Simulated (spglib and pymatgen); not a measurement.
```
CELL_PARAMETERS angstrom
      3.99951     0.00000     0.00000
      0.00000     3.99951     0.00000
      0.00000     0.00000     5.25982
ATOMIC_POSITIONS crystal
  Pb 0.50000 0.00000 0.22597
  Pb 0.00000 0.50000 0.77403
  O  0.50000 0.50000 0.00000
  O  0.00000 0.00000 0.00000
```

Question: Compute the reciprocal basis b1, b2, b3 (a_i·b_j = 2π δ_ij).

Answer: rows in 1/Å:
```
1.5710  0.0000  0.0000
0.0000  1.5710  0.0000
0.0000  0.0000  1.1946
```

Zone volume 2.948 Å⁻³.

Question: Reduce the Γ-centred 6×6×4 Monkhorst–Pack mesh by symmetry and time reversal: how many points are left?

Answer: 30 of 144.

Coordinates from mp-19921 of the Materials Project (computed, not measured). Worked out with spglib and pymatgen to 0.01 Å.
